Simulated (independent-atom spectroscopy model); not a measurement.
## X-ray reflectivity of CeO₂ / Pt / B₄C / MgO

Calculated: specular X-ray reflectivity by Parratt recursion with Névot-Croce roughness and Henke factors; no beam divergence or background; θ is the grazing angle of incidence, not 2θ. Photon energy 8047.8 eV; layers from the top.

```tsv
layer	density (g/cm³)	thickness (nm)	roughness of its top (nm)
CeO₂	6.39	51.7	0.78
Pt	19.79	22.7	0.46
B₄C	2.3	1.89	0.39
MgO	3.58	substrate	0.57
```

```
θ (°)  log₁₀ R
 0.06    -0.02
 0.07    -0.03
 0.08    -0.03
 0.09    -0.03
  0.1    -0.04
 0.11    -0.04
 0.12    -0.05
 0.13    -0.05
 0.14    -0.06
 0.15    -0.06
 0.16    -0.07
 0.17    -0.07
 0.18    -0.08
 0.19    -0.09
  0.2    -0.09
 0.21    -0.10
 0.22    -0.11
 0.23    -0.12
 0.24    -0.13
 0.25    -0.14
 0.26    -0.15
 0.27    -0.16
 0.28    -0.18
 0.29    -0.20
  0.3    -0.23
 0.31    -0.27
 0.32    -0.32
 0.33    -0.40
 0.34    -0.49
 0.35    -0.60
 0.36    -0.73
 0.37    -0.87
 0.38    -0.89
 0.39    -0.92
  0.4    -1.12
 0.41    -1.44
 0.42    -1.30
 0.43    -1.07
 0.44    -1.08
 0.45    -1.40
```

The reflectivity stays below one half from 0.32° on. Away from its ends the grid shows 1 minimum deeper than 0.02 in log₁₀ R, and log₁₀ R is -1.4 at 0.45°.
